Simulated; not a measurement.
Relaxed-ion elastic tensor of CeS (rock salt, Fm-3m) in GPa (Voigt order), r²SCAN (plane waves, PAW); density 6.22 g/cm³, 22.97 Å³ per atom.

```
 237  15.5  15.5   0.0   0.0   0.0
15.5   237  15.5   0.0   0.0   0.0
15.5  15.5   237   0.0   0.0   0.0
 0.0   0.0   0.0  28.7   0.0   0.0
 0.0   0.0   0.0   0.0  28.7   0.0
 0.0   0.0   0.0   0.0   0.0  28.7
```

Q: Is the crystal mechanically stable?

A: Yes: the smallest eigenvalue of C is 28.7 GPa.

Q: Work out the Voigt, Reuss and Hill averages.

A: K_V = 89.4, K_R = 89.4, K_H = 89.4; G_V = 61.5, G_R = 40.8, G_H = 51.2 GPa.

Q: Give Young's modulus, Poisson's ratio, Pugh's ratio and the universal anisotropy index.

A: E = 9KG/(3K + G) = 129 GPa; ν = 0.26; K/G = 1.75 (near the Pugh limit of 1.75, no verdict); A_U = 5G_V/G_R + K_V/K_R − 6 = 2.54.

Q: Estimate the sound speeds and the Debye temperature.

A: v_l = √((K + 4G/3)/ρ) = 5030 m/s, v_t = √(G/ρ) = 2870 m/s, mean 3190 m/s; Θ = (h/k)(3n/4πV)^(1/3) v_m = 334 K.

Q: Give the Zener ratio and Young's modulus along [100], [110] and [111].

A: A = 2C44/(C11 − C12) = 0.26; 1/E = S11 − 2(S11 − S12 − S44/2)Γ with Γ = 0, 1/4, 1/3 gives 235, 93.4, 77.8 GPa.

Q: Solve the Christoffel equation for the three sound speeds along [100], [110], [111].

A: Eigenvalues of C_ijkl n_j n_l equal ρv². In km/s, slowest first: [100] 2.15, 2.15, 6.17; [110] 2.15, 4.22, 4.99; [111] 3.66, 3.66, 4.53.

The first step of the workflow began from a Materials Project structure, measured or hypothetical; the Crystallography Open Database files this formula in space group No. 225, but the cells were not matched. Its standing as an ambient phase is unchecked. The cell was relaxed with r²SCAN under the symmetry of its start; of distortions, only those at the zone centre were tested. No spin polarisation was allowed, whereas real CeS carries local 4f moments and orders antiferromagnetically at low temperature; the tensor and all that follows from it belong to a non-magnetic model state. The 4f shell is in the valence. No Hubbard U is applied. As this level gives no gap, shear constants depend on the k-mesh and smearing (Fermi–Dirac, 0.1 eV here). In the elastic run (22×22×22 k-mesh) this cell carries a stress of 0.5 GPa. Scalar-relativistic: spin–orbit coupling is off unless named, which matters more the heavier the elements.

Potentials: the later of the program's two PAW sets.
